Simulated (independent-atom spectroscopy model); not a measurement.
**X-ray reflectivity of Al / CeO₂ / Sc / LiNbO₃ / SiO₂**

Model calculation of the specular X-ray reflectivity by Parratt recursion with Névot-Croce roughness and Henke factors; no beam divergence or background; θ is the grazing angle of incidence, not 2θ. Photon energy 8047.8 eV; layers from the top.

```csv
layer,density (g/cm³),thickness (nm),roughness of its top (nm)
Al,2.55,28.5,0.76
CeO₂,6.58,16.6,0.37
Sc,2.68,7.1,0.24
LiNbO₃,3.96,2.82,0.76
SiO₂,2.2,substrate,0.67
```

```
θ (°)  log₁₀ R
 0.07    -0.01
 0.09    -0.01
 0.11    -0.01
 0.13    -0.01
 0.15    -0.01
 0.17    -0.02
 0.19    -0.02
 0.21    -0.03
 0.23    -0.07
 0.25    -0.25
 0.27    -0.41
 0.29    -0.21
 0.31    -0.30
 0.33    -0.60
 0.35    -0.78
 0.37    -0.72
 0.39    -0.89
 0.41    -1.47
 0.43    -2.26
 0.45    -2.17
 0.47    -2.21
 0.49    -1.64
 0.51    -1.42
 0.53    -1.52
 0.55    -1.97
 0.57    -2.98
 0.59    -3.64
 0.61    -3.42
 0.63    -2.93
 0.65    -2.50
 0.67    -2.39
 0.69    -2.47
 0.71    -2.68
 0.73    -2.99
 0.75    -3.00
 0.77    -2.62
 0.79    -2.43
 0.81    -2.52
 0.83    -2.96
 0.85    -4.40
```

The reflectivity stays below one half from 0.33° on. Away from its ends the grid shows 6 minima deeper than 0.02 in log₁₀ R, and log₁₀ R is -4.4 at 0.85°.
